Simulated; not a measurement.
**Question.** HfSiO$_{4}$ in space group I4_1/amd (No. 141; O on 16h, Si on 4b, Hf on 4a) is relaxed with r²SCAN (plane waves, PAW). What lattice parameters of the conventional cell result?

**Answer.** a = 6.582 Å, c = 5.971 Å.

**Question.** Give the free coordinates with the occupied sites.

**Answer.** In one choice of origin and axes:

```
atom  site  symmetry       x       y       z
----  ----  --------  ------  ------  ------
O      16h       .m.  0.3154  0.0000  0.0699
Si      4b      -4m2  0.0000  0.0000  0.5000
Hf      4a      -4m2  0.0000  0.0000  0.0000
```

**Question.** Is it a metal or does it have a gap at this level?

**Answer.** A gap of 6.00 eV, indirect.

Symmetry was held in the r²SCAN relaxation. No spin polarisation was allowed. Scalar-relativistic: spin–orbit coupling is off unless named, which matters more the heavier the elements.

Potentials: the later of the program's two PAW sets.
